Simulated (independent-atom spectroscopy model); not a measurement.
X-ray reflectivity of Sc / Al₂O₃

Model calculation of the specular X-ray reflectivity by Parratt recursion with Névot-Croce roughness and Henke factors; no beam divergence or background; θ is the grazing angle of incidence, not 2θ. Photon energy 8047.8 eV; layers from the top.

```
layer  density (g/cm³)  thickness (nm)  roughness of its top (nm)
   Sc             2.91            3.17                       0.33
Al₂O₃             3.95       substrate                       0.87
```

(θ (°), log₁₀ R): (0.100, -0.02), (0.150, -0.03), (0.200, -0.04), (0.250, -0.06), (0.300, -0.63), (0.350, -1.35), (0.400, -1.82), (0.450, -2.20), (0.500, -2.54), (0.550, -2.84), (0.600, -3.09), (0.650, -3.28), (0.700, -3.41), (0.750, -3.50), (0.800, -3.55), (0.850, -3.60), (0.900, -3.64), (0.950, -3.69), (1.000, -3.74), (1.050, -3.80), (1.100, -3.86), (1.150, -3.92), (1.200, -4.00), (1.250, -4.07), (1.300, -4.16), (1.350, -4.24), (1.400, -4.33), (1.450, -4.42), (1.500, -4.51), (1.550, -4.60), (1.600, -4.68), (1.650, -4.77), (1.700, -4.85), (1.750, -4.93), (1.800, -5.01), (1.850, -5.08), (1.900, -5.15), (1.950, -5.22), (2.000, -5.28), (2.050, -5.34), (2.100, -5.40), (2.150, -5.45), (2.200, -5.51), (2.250, -5.57), (2.300, -5.62), (2.350, -5.68), (2.400, -5.74), (2.450, -5.79), (2.500, -5.85), (2.550, -5.91)

The reflectivity stays below one half from 0.3° on. Away from its ends the grid shows no minima deeper than 0.02 in log₁₀ R, and log₁₀ R is -5.9 at 2.55°.
